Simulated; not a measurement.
BeS (zinc blende, space group No. 216) at seven volumes, PBEsol (plane waves, PAW), scaled uniformly. One row is withheld.

| V (Å³/atom) | P (GPa) | gap on the k-mesh (eV) |
|---|---|---|
| 12.881 | ? | ? |
| 13.306 | 6.76 | 2.76 |
| 13.730 | 3.13 | 2.84 |
| 14.155 | 0.00 | 2.91 |
| 14.580 | -2.72 | 2.97 |
| 15.004 | -5.07 | 3.03 |
| 15.429 | -7.11 | 3.09 |

Problem. Fit the shown pressures and predict the withheld one.

Solution. P = (3/2)B₀(x^(7/2) − x^(5/2))[1 + (3/4)(B′ − 4)(x − 1)] with x = (V₀/V)^(2/3). Least squares on the six rows gives V₀ = 14.154 Å³/atom, B₀ = 97.2 GPa, B′ = 3.81. At V = 12.881, x = 1.0648 and P = 10.96 GPa. The run itself gave 10.94 GPa.

Problem. Do the same for the gap.

Solution. A parabola in y = ln(V/V₀) gives E_g = 2.91 + (2.2)y + (-2)y² eV; at y = -0.0942 that is 2.68 eV. The run gave 2.67 eV.

Space group F-43m (zinc blende). The cell was relaxed with PBEsol under the symmetry of its start. The volume moved by 26 % from the start of the relaxation.

Potentials: the later of the program's two PAW sets.
